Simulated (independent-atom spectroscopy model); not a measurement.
# Na₄Bi₂O₅: ion backscattering

Material: Na₄Bi₂O₅, density 5.779 g/cm³ (from a DFT-relaxed cell). Simulated ion backscattering from a thin film (Rutherford cross sections with L'Ecuyer screening, mean atomic weights, no energy loss or resonances); ideal resolution, and atoms about as light as the ion give no peak.

Conditions: 2 MeV ⁴He ions, scattering angle 170°.

| energy (keV) | assignment | relative intensity | kinematic factor | cross section (b/sr) |
| --- | --- | --- | --- | --- |
| 725 | O | 2.1 | 0.3625 | 0.0741 |
| 995 | Na | 3.4 | 0.4974 | 0.150 |
| 1854 | Bi | 100.0 | 0.9268 | 8.89 |
